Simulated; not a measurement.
SiO₂:
```
SiO2
1.0
    4.92029     0.00000     0.00000
   -2.46014     4.26110     0.00000
    0.00000     0.00000     5.41615
Si O
3 6
Cartesian
  2.30733   0.00000   3.61077
 -1.15366   1.99820   1.80538
  1.30648   2.26289   0.00000
  1.37089   1.14655   4.24918
  3.24190   0.61395   2.44380
  2.76764   2.50060   0.63841
  0.30750   1.76050   1.16697
 -1.08926   3.11454   2.97235
  0.78176   3.64715   4.77774
```

Relaxed with r²SCAN.

**Question.** Give charges and volumes of the independent atoms from Bader basins, r²SCAN (plane waves, PAW).

**Answer.** 

| atom | Bader charge (e) | Bader volume (Å³) |
|---|---|---|
| Si1 | +3.37 | 2.7 |
| O4 | -1.68 | 17.6 |

Space group P3_221. Symmetry was held in the r²SCAN relaxation; phonons on a q-mesh show no instability.

Potentials: the later of the program's two PAW sets.
